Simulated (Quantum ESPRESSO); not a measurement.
# SiPF3O3: finding a planted mistake in a log

Simulated, not a measurement. The program is pw.x of Quantum ESPRESSO 7.5 (plane-wave density functional theory). The cell is made up: 8 atoms on a quartz lattice with one site empty, with randomly drawn elements, strain and displacements, not relaxed. PseudoDojo standard norm-conserving files (v0.5 for PBE, v0.4.1 for LDA and PBEsol) set the functional; there is no spin polarisation, spin-orbit coupling or dispersion term, and the masses in the input are unused placeholders.

Intended input:

```
&control calculation='scf', pseudo_dir='./dojo.nc.sr.pbe.v0_5.standard.upf', outdir='./o', disk_io='medium', tprnfor=.true., tstress=.true. /
&system ibrav=0, nat=8, ntyp=4, nbnd=30, ecutwfc=84.00895049, nosym=.true., tot_charge=0,
 occupations='smearing', smearing='fd', degauss=0.0018374661
/
&electrons conv_thr=7.350e-09, electron_maxstep=60, /
ATOMIC_SPECIES
F 1.0 F.upf
O 1.0 O.upf
P 1.0 P.upf
Si 1.0 Si.upf
CELL_PARAMETERS angstrom
5.082 0.0 0.0
-2.541 4.4012 0.0
0.0 0.0 5.5781
ATOMIC_POSITIONS angstrom
Si 2.4727 0.0533 3.7446
P 1.3601 2.2783 0.0299
F 1.4383 1.2142 4.3984
O 3.2911 0.6757 2.5481
O 2.7252 2.5471 0.5941
F 0.2943 1.8713 1.2282
F -1.1098 3.2562 3.0815
O 0.8258 3.794 4.8818
K_POINTS automatic
5 5 4 1 1 1
```

The log is shortened where brackets say so; the opening notice, blank lines, dates and the lines on written files are dropped, and the path of the files is cut. It prints rydbergs, bohrs and kilobars, and counts compression as positive stress. Where no state is partly filled, the Fermi energy that it prints is only some level between the filled and the empty states on the mesh, and need not lie in the true gap.

Log of the intended run:

```
     Program PWSCF v.7.5
     Parallel version (MPI & OpenMP), running on       1 processor cores
     Number of MPI processes:                 1
     Threads/MPI process:                     1
     [start-up lines left out]
     bravais-lattice index     =            0
     lattice parameter (alat)  =       9.6036  a.u.
     unit-cell volume          =     841.9546 (a.u.)^3
     number of atoms/cell      =            8
     number of atomic types    =            4
     number of electrons       =        48.00
     number of Kohn-Sham states=           30
     kinetic-energy cutoff     =      84.0090  Ry
     charge density cutoff     =     336.0358  Ry
     scf convergence threshold =      7.3E-09
     mixing beta               =       0.7000
     number of iterations used =            8  plain     mixing
     Exchange-correlation= PBE
                           (   1   4   3   4   0   0   0)
     [axes and pseudopotential details left out]
   Cartesian axes
     site n.     atom                  positions (alat units)
         1        Si     tau(   1) = (   0.4865604   0.0104880   0.7368359  )
         2        P      tau(   2) = (   0.2676309   0.4483078   0.0058835  )
         3        F      tau(   3) = (   0.2830185   0.2389217   0.8654860  )
         4        O      tau(   4) = (   0.6475994   0.1329595   0.5013971  )
         5        O      tau(   5) = (   0.5362456   0.5012003   0.1169028  )
         6        F      tau(   6) = (   0.0579103   0.3682212   0.2416765  )
         7        F      tau(   7) = (  -0.2183786   0.6407320   0.6063558  )
         8        O      tau(   8) = (   0.1624951   0.7465565   0.9606061  )
     number of k points=    50  Fermi-Dirac smearing, width (Ry)=  0.0018
                       cart. coord. in units 2pi/alat
        k(    1) = (   0.1000000   0.1732028   0.1138829), wk =   0.0400000
        k(    2) = (   0.1000000   0.1732028   0.3416486), wk =   0.0400000
     [further k points left out]
     Dense  grid:    87613 G-vectors     FFT dimensions: (  60,  60,  64)
     Estimated max dynamical RAM per process >     110.48 MB
     Initial potential from superposition of free atoms
     starting charge      47.9992, renormalised to      48.0000
     Starting wfcs are   32 randomized atomic wfcs
     total cpu time spent up to now is       16.5 secs
     per-process dynamical memory:    83.1 Mb
     Self-consistent Calculation
     iteration #  1     ecut=    84.01 Ry     beta= 0.70
     Davidson diagonalization with overlap
     ethr =  1.00E-02,  avg # of iterations =  3.0
     total cpu time spent up to now is       61.4 secs
     total energy              =    -268.39348488 Ry
     estimated scf accuracy    <       2.37409018 Ry
     iteration #  2     ecut=    84.01 Ry     beta= 0.70
     Davidson diagonalization with overlap
     ethr =  4.95E-03,  avg # of iterations =  3.0
     total cpu time spent up to now is      104.5 secs
     total energy              =    -267.45000190 Ry
     estimated scf accuracy    <      10.59915076 Ry
     [iterations 3 to 12 left out]
     iteration # 13     ecut=    84.01 Ry     beta= 0.70
     Davidson diagonalization with overlap
     ethr =  6.92E-10,  avg # of iterations =  3.0
     total cpu time spent up to now is      477.4 secs
     total energy              =    -269.53102980 Ry
     estimated scf accuracy    <       0.00000012 Ry
     iteration # 14     ecut=    84.01 Ry     beta= 0.70
     Davidson diagonalization with overlap
     ethr =  2.49E-10,  avg # of iterations =  1.2
     total cpu time spent up to now is      497.8 secs
     End of self-consistent calculation
     [lines on levels left out]
     the Fermi energy is     2.2023 ev
!    total energy              =    -269.53102981 Ry
     estimated scf accuracy    <          5.0E-09 Ry
     smearing contrib. (-TS)   =      -0.00000000 Ry
     internal energy E=F+TS    =    -269.53102981 Ry
     The total energy is F=E-TS. E is the sum of the following terms:
     one-electron contribution =    -158.80826600 Ry
     hartree contribution      =     101.63740591 Ry
     xc contribution           =     -65.40580264 Ry
     ewald contribution        =    -146.95436708 Ry
     convergence has been achieved in  14 iterations
     Forces acting on atoms (cartesian axes, Ry/au):
     atom    1 type  4   force =     0.05231829   -0.14087758   -0.28357546
     atom    2 type  3   force =     0.03678686    0.25861122    0.21533710
     atom    3 type  1   force =    -0.09722177   -0.00192644   -0.01355429
     atom    4 type  2   force =    -0.04007120   -0.00969019    0.07446849
     atom    5 type  2   force =    -0.09529856   -0.03883038   -0.07023417
     atom    6 type  1   force =     0.06147890    0.00506717   -0.12572678
     atom    7 type  1   force =     0.03993734    0.08689886    0.08582310
     atom    8 type  2   force =     0.04207014   -0.15925265    0.11746202
     Total force =     0.571893     Total SCF correction =     0.000102
     Computing stress (Cartesian axis) and pressure
          total   stress  (Ry/bohr**3)                   (kbar)     P=      -38.58
  -0.00034970  -0.00037749   0.00004045          -51.44      -55.53        5.95
  -0.00037749  -0.00021169   0.00030031          -55.53      -31.14       44.18
   0.00004045   0.00030031  -0.00022537            5.95       44.18      -33.15
     init_run     :     15.50s CPU     16.35s WALL (       1 calls)
     electrons    :    464.05s CPU    481.33s WALL (       1 calls)
     forces       :      4.41s CPU      4.50s WALL (       1 calls)
     stress       :     17.96s CPU     18.06s WALL (       1 calls)
     [timing details left out]
     PWSCF        :   8m22.23s CPU   8m40.83s WALL
     JOB DONE.
```

A second run was made from an input with one planted mistake. Its log:

```
     Program PWSCF v.7.5
     Parallel version (MPI & OpenMP), running on       1 processor cores
     Number of MPI processes:                 1
     Threads/MPI process:                     1
     [start-up lines left out]
     bravais-lattice index     =            0
     lattice parameter (alat)  =       9.6036  a.u.
     unit-cell volume          =     841.9546 (a.u.)^3
     number of atoms/cell      =            8
     number of atomic types    =            4
     number of electrons       =        47.00
     number of Kohn-Sham states=           30
     kinetic-energy cutoff     =      84.0090  Ry
     charge density cutoff     =     336.0358  Ry
     scf convergence threshold =      7.3E-09
     mixing beta               =       0.7000
     number of iterations used =            8  plain     mixing
     Exchange-correlation= PBE
                           (   1   4   3   4   0   0   0)
     [axes and pseudopotential details left out]
   Cartesian axes
     site n.     atom                  positions (alat units)
         1        Si     tau(   1) = (   0.4865604   0.0104880   0.7368359  )
         2        P      tau(   2) = (   0.2676309   0.4483078   0.0058835  )
         3        F      tau(   3) = (   0.2830185   0.2389217   0.8654860  )
         4        O      tau(   4) = (   0.6475994   0.1329595   0.5013971  )
         5        O      tau(   5) = (   0.5362456   0.5012003   0.1169028  )
         6        F      tau(   6) = (   0.0579103   0.3682212   0.2416765  )
         7        F      tau(   7) = (  -0.2183786   0.6407320   0.6063558  )
         8        O      tau(   8) = (   0.1624951   0.7465565   0.9606061  )
     number of k points=    50  Fermi-Dirac smearing, width (Ry)=  0.0018
                       cart. coord. in units 2pi/alat
        k(    1) = (   0.1000000   0.1732028   0.1138829), wk =   0.0400000
        k(    2) = (   0.1000000   0.1732028   0.3416486), wk =   0.0400000
     [further k points left out]
     Dense  grid:    87613 G-vectors     FFT dimensions: (  60,  60,  64)
     Estimated max dynamical RAM per process >     110.48 MB
     Initial potential from superposition of free atoms
     starting charge      47.9992, renormalised to      47.0000
     Starting wfcs are   32 randomized atomic wfcs
     total cpu time spent up to now is       11.0 secs
     per-process dynamical memory:    83.1 Mb
     Self-consistent Calculation
     iteration #  1     ecut=    84.01 Ry     beta= 0.70
     Davidson diagonalization with overlap
     ethr =  1.00E-02,  avg # of iterations =  3.0
     total cpu time spent up to now is       48.1 secs
     total energy              =    -268.49607233 Ry
     estimated scf accuracy    <       2.40639448 Ry
     iteration #  2     ecut=    84.01 Ry     beta= 0.70
     Davidson diagonalization with overlap
     ethr =  5.12E-03,  avg # of iterations =  2.1
     total cpu time spent up to now is       80.3 secs
     total energy              =    -268.74582088 Ry
     estimated scf accuracy    <       3.83069588 Ry
     [iterations 3 to 14 left out]
     iteration # 15     ecut=    84.01 Ry     beta= 0.70
     Davidson diagonalization with overlap
     ethr =  1.60E-10,  avg # of iterations =  2.0
     total cpu time spent up to now is      389.6 secs
     total energy              =    -269.57742259 Ry
     estimated scf accuracy    <          9.8E-09 Ry
     iteration # 16     ecut=    84.01 Ry     beta= 0.70
     Davidson diagonalization with overlap
     ethr =  2.08E-11,  avg # of iterations =  2.0
     total cpu time spent up to now is      423.0 secs
     End of self-consistent calculation
     [lines on levels left out]
     the Fermi energy is    -0.2501 ev
!    total energy              =    -269.57742259 Ry
     estimated scf accuracy    <          7.3E-09 Ry
     smearing contrib. (-TS)   =      -0.00255497 Ry
     internal energy E=F+TS    =    -269.57486762 Ry
     The total energy is F=E-TS. E is the sum of the following terms:
     one-electron contribution =    -158.44254473 Ry
     hartree contribution      =     100.31978389 Ry
     xc contribution           =     -64.49773969 Ry
     ewald contribution        =    -146.95436708 Ry
     convergence has been achieved in  16 iterations
     Forces acting on atoms (cartesian axes, Ry/au):
     atom    1 type  4   force =    -0.04044737   -0.19230715   -0.13754571
     atom    2 type  3   force =    -0.01037245    0.24129648    0.20921757
     atom    3 type  1   force =    -0.08131122   -0.00530231   -0.02032662
     atom    4 type  2   force =     0.01649616    0.03255121   -0.02180007
     atom    5 type  2   force =    -0.06093442   -0.03586396   -0.04657772
     atom    6 type  1   force =     0.07458290    0.01239438   -0.14543340
     atom    7 type  1   force =     0.05639224    0.09693707    0.06366242
     atom    8 type  2   force =     0.04559417   -0.14970571    0.09880352
     Total force =     0.503407     Total SCF correction =     0.000165
     Computing stress (Cartesian axis) and pressure
          total   stress  (Ry/bohr**3)                   (kbar)     P=     -151.94
  -0.00101068  -0.00028883  -0.00002950         -148.68      -42.49       -4.34
  -0.00028883  -0.00117718   0.00030355          -42.49     -173.17       44.65
  -0.00002950   0.00030355  -0.00091081           -4.34       44.65     -133.98
     init_run     :     10.70s CPU     10.91s WALL (       1 calls)
     electrons    :    388.43s CPU    412.00s WALL (       1 calls)
     forces       :      6.29s CPU      6.37s WALL (       1 calls)
     stress       :     22.84s CPU     22.92s WALL (       1 calls)
     [timing details left out]
     PWSCF        :   7m 8.54s CPU   7m32.65s WALL
     JOB DONE.
```

Question: what was wrong in the second input?

Answer: the cell has the wrong charge. The input lines that differ, file-writing options aside:

```
- &system ibrav=0, nat=8, ntyp=4, nbnd=30, ecutwfc=84.00895049, nosym=.true., tot_charge=0,
+ &system ibrav=0, nat=8, ntyp=4, nbnd=30, ecutwfc=84.00895049, nosym=.true., tot_charge=1,
```

|  | intended run | run with the mistake |
| --- | --- | --- |
| free energy (eV) | -3667.156 | -3667.788 |
| smearing term -TS (eV) | 0.0000 | -0.0348 |
| pressure (GPa) | -3.86 | -15.19 |
| largest force component (eV/Å) | 7.291 | 6.204 |
| largest change of a force component (eV/Å) |  | 3.755 |
| iterations | 14 | 16 |

For scale, a rerun of the intended cell at 1437 eV and a 7 x 7 x 6 mesh moved values by no more than 0.003 eV in energy, 0.02 GPa in stress and 0.002 eV/Å in force. The charged cell sits in a uniform background, so its energy and stress rest on the program's zero of potential.